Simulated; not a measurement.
GeS in a hypothetical Pnma structure, relaxed from a generated MnP-type cell (not the known GeS structure, which has the same space group):
```cif
data_Ge4S4
_chemical_formula_sum 'Ge4 S4'
_space_group_name_H-M_alt 'Pnma'
_space_group_IT_number 62
_space_group_name_Hall '-P 2ac 2n'
_cell_length_a 8.47541
_cell_length_b 3.59753
_cell_length_c 5.62417
_cell_angle_alpha 90.000
_cell_angle_beta 90.000
_cell_angle_gamma 90.000
loop_
_atom_site_label
_atom_site_type_symbol
_atom_site_symmetry_multiplicity
_atom_site_Wyckoff_symbol
_atom_site_fract_x
_atom_site_fract_y
_atom_site_fract_z
_atom_site_occupancy
Ge1 Ge 4 c 0.13332 0.75000 0.33620 1
S1 S 4 c 0.32079 0.25000 0.40295 1
```

Relaxed at zero pressure with plane-wave PAW HSE06.

The volume is lowered by 6 % and shape and atoms relax at that volume. What pressure results, and how do the axes share the change?

1.4 GPa; a -5.1 %, b 0.5 %, c -1.4 %; the energy rises by 5 meV/atom.

The gap sampled on the k-mesh is 1.24 eV before. And after?

0.94 eV.

Give the new structure.


Space group Pnma (No. 62); a = 8.0402 Å, b = 3.6150 Å, c = 5.5459 Å, α = 90.00°, β = 90.00°, γ = 90.00°

```
atom  site  symmetry       x       y       z
----  ----  --------  ------  ------  ------
Ge      4c       .m.  0.1269  0.7500  0.3325
S       4c       .m.  0.3250  0.2500  0.3955
```

The phase is kept; no other phase was compared at this pressure.

Symmetry was held in the HSE06 relaxation. The zero-pressure volume is 54 % above that of the generated starting cell, which was relaxed first with PBEsol and then with HSE06. Scalar-relativistic: spin–orbit coupling is off unless named, which matters more the heavier the elements.

Potentials: the later of the program's two PAW sets.
